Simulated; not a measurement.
Relaxed-ion elastic tensor of EuO (rock salt, Fm-3m) in GPa (Voigt order), the unnamed program at the PBEsol level (PAW); density 9.10 g/cm³, 15.33 Å³ per atom.

```
      1     2     3     4     5     6
-  ----  ----  ----  ----  ----  ----
1   240  47.4  47.4   0.0   0.0   0.0
2  47.4   240  47.4   0.0   0.0   0.0
3  47.4  47.4   240   0.0   0.0   0.0
4   0.0   0.0   0.0  59.6   0.0   0.0
5   0.0   0.0   0.0   0.0  59.6   0.0
6   0.0   0.0   0.0   0.0   0.0  59.6
```

Problem. Is the crystal mechanically stable?

Solution. Yes: the smallest eigenvalue of C is 59.6 GPa.

Problem. Work out the Voigt, Reuss and Hill averages.

Solution. K_V = 112, K_R = 112, K_H = 112; G_V = 74.3, G_R = 70.4, G_H = 72.3 GPa.

Problem. Give Young's modulus, Poisson's ratio, Pugh's ratio and the universal anisotropy index.

Solution. E = 9KG/(3K + G) = 178 GPa; ν = 0.23; K/G = 1.54 (brittle by the Pugh limit of 1.75); A_U = 5G_V/G_R + K_V/K_R − 6 = 0.28.

Problem. Estimate the sound speeds and the Debye temperature.

Solution. v_l = √((K + 4G/3)/ρ) = 4780 m/s, v_t = √(G/ρ) = 2820 m/s, mean 3120 m/s; Θ = (h/k)(3n/4πV)^(1/3) v_m = 374 K.

The cell was relaxed with PBEsol under the symmetry of its start. The final state is ferromagnetic, chosen from 3 collinear starts compared on coarse meshes (ties went to the first, and starts can fall back to one state), not a proven ground state. Textbook magnetic order: ferromagnetic. The 4f shell is in the valence, and the state reached may lie above the lowest one. No Hubbard U is applied. This level gives no gap, whereas real EuO is a ferromagnetic semiconductor, so the constants above are those of a falsely metallic state. In such a state shear constants also depend on the k-mesh and smearing (20×20×20 and Fermi–Dirac, 0.1 eV here). Scalar-relativistic: spin–orbit coupling is off unless named, which matters more the heavier the elements.

Potentials: the later of the program's two PAW sets.
